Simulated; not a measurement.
AlP:
```xyz
6
Lattice="3.8212 0.0000 0.0000 -1.9106 3.3092 0.0000 0.0000 0.0000 8.6325" Properties=species:S:1:pos:R:3 pbc="T T T"
Al     1.9106     0.0000     4.3162
Al    -0.9553     1.6546     1.4387
Al     0.9553     1.6546     7.1937
P      1.9106     0.0000     0.0000
P     -0.9553     1.6546     5.7550
P      0.9553     1.6546     2.8775
```

Cartesian axes are those of the cell as given.

**Question.** Give the high-frequency dielectric tensor and the Born effective charge tensors of the independent atoms from DFPT, plane-wave PAW PBEsol.

**Answer.** 
ε∞:
```
12.6  0.00  0.00
0.00  12.6  0.00
0.00  0.00  14.0
```
Z* of atom 1 (Al), rows: field, columns: displacement, in e:
```
2.26  0.00  0.00
0.00  3.20  0.00
0.00  0.00  2.64
```
Z* of atom 4 (P), rows: field, columns: displacement, in e:
```
-2.39   0.00   0.00
 0.00  -3.07   0.00
 0.00   0.00  -2.64
```

Space group P6_222. The start of the workflow was typed in or built on a structure type; neither database checked (COD, Materials Project) lists it. It is not the phase usual at ambient conditions (space group No. 216). The PBEsol relaxation kept the symmetry of its start; of distortions, only those at the zone centre were tested.

Potentials: the later of the program's two PAW sets.
